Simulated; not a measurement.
**Sb₂Pd: zone-centre modes**

Level of theory: DFT PBE, scalar-relativistic, plane waves, PAW. Plane waves to 420 eV; Γ-centred k mesh 6×6×6; Gaussian smearing of 0.10 eV. No spin polarisation. Phonons by linear response, acoustic sum rule imposed.

Equilibrium structure at this level:
```xyz
12
Lattice="6.5667 0.0000 0.0000 0.0000 6.5667 0.0000 0.0000 0.0000 6.5667" Properties=species:S:1:pos:R:3 pbc="T T T"
Sb    0.8309    4.1143    5.7359
Sb    4.1143    4.1143    4.1143
Sb    4.1143    5.7359    0.8309
Sb    2.4525    2.4525    2.4525
Sb    5.7359    0.8309    4.1143
Sb    5.7359    2.4525    0.8309
Sb    0.8309    5.7359    2.4525
Sb    2.4525    0.8309    5.7359
Pd    0.0000    0.0000    0.0000
Pd    3.2834    3.2834    0.0000
Pd    0.0000    3.2834    3.2834
Pd    3.2834    0.0000    3.2834
```

In a metal, frequencies depend on the k mesh and the smearing, soft modes most. Spin–orbit coupling is left out, which matters for heavy elements.

Question: Is this structure stable against zone-centre distortions?

Answer: Yes, at Γ: no optical mode is imaginary. Strains and other wave vectors aren't tested by this run.

Question: List the optical modes at Γ (i marks imaginary ones).

Answer:
```csv
frequency (cm⁻¹),degeneracy
59,1
59,3
76,2
98,2
100,3
114,3
143,1
148,3
150,3
153,1
162,3
172,3
181,2
181,3
```

The PBE phonon run behind this needed 16 min of wall time on 3 threads of Intel Xeon Platinum 8375C (Ice Lake), with a peak memory of 7.4 GiB. Command: `dft run input.yaml --threads 3 --pin off --max-ram 7680MiB --backend cpu --events-out ev --progress --plain --runs-dir out`. The host was shared with other jobs. The program was a development build.
